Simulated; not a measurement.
A starting guess for Zn₅InGaO₈:

```yaml
crystal:
  lattice:
    - [1.64500, 0.94974, 19.11000]
    - [-1.64500, 0.94974, 19.11000]
    - [0.00000, -1.89948, 19.11000]
  atoms:
    - { symbol: In, position: [0.00000, 0.00000, 0.00000] }
    - { symbol: O, position: [0.68516, 0.68516, 0.68516] }
    - { symbol: Zn, position: [0.71987, 0.71987, 0.71987] }
    - { symbol: O, position: [0.06367, 0.06367, 0.06367] }
    - { symbol: Zn, position: [0.09838, 0.09838, 0.09838] }
    - { symbol: O, position: [0.77551, 0.77551, 0.77551] }
    - { symbol: Ga, position: [0.81022, 0.81022, 0.81022] }
    - { symbol: O, position: [0.14966, 0.14966, 0.14966] }
    - { symbol: O, position: [0.85034, 0.85034, 0.85034] }
    - { symbol: Zn, position: [0.18978, 0.18978, 0.18978] }
    - { symbol: O, position: [0.22449, 0.22449, 0.22449] }
    - { symbol: Zn, position: [0.90162, 0.90162, 0.90162] }
    - { symbol: O, position: [0.93633, 0.93633, 0.93633] }
    - { symbol: Zn, position: [0.28013, 0.28013, 0.28013] }
    - { symbol: O, position: [0.31484, 0.31484, 0.31484] }
```

Question: What pressure and largest force component does PBE (plane waves, PAW) find here?

Answer: 4.7 GPa and 1.92 eV/Å.

Question: Cell and atoms are relaxed under the start's symmetry. What changes?

Answer: The volume grows by 2.8 % and the energy changes by -53 meV/atom; space group R3m. Structure at the end of this first relaxation, on a coarse k-mesh:
```yaml
crystal:
  lattice:
    - [1.65951, 0.95812, 19.30510]
    - [-1.65951, 0.95812, 19.30510]
    - [0.00000, -1.91623, 19.30510]
  atoms:
    - { symbol: In, position: [0.00067, 0.00067, 0.00067] }
    - { symbol: O, position: [0.68644, 0.68644, 0.68644] }
    - { symbol: Zn, position: [0.72065, 0.72065, 0.72065] }
    - { symbol: O, position: [0.06493, 0.06493, 0.06493] }
    - { symbol: Zn, position: [0.09933, 0.09933, 0.09933] }
    - { symbol: O, position: [0.77689, 0.77689, 0.77689] }
    - { symbol: Ga, position: [0.81139, 0.81139, 0.81139] }
    - { symbol: O, position: [0.14482, 0.14482, 0.14482] }
    - { symbol: O, position: [0.84599, 0.84599, 0.84599] }
    - { symbol: Zn, position: [0.19005, 0.19005, 0.19005] }
    - { symbol: O, position: [0.22455, 0.22455, 0.22455] }
    - { symbol: Zn, position: [0.90207, 0.90207, 0.90207] }
    - { symbol: O, position: [0.93655, 0.93655, 0.93655] }
    - { symbol: Zn, position: [0.28067, 0.28067, 0.28067] }
    - { symbol: O, position: [0.31498, 0.31498, 0.31498] }
```

The start of the workflow was typed in or built on a structure type; neither database checked (COD, Materials Project) lists it. Whether it is the stable phase at ambient conditions was not checked. The cell was relaxed with PBE under the symmetry of its start; whether a distortion lowers the energy is not shown.

Potentials: the earlier of the program's two PAW sets.
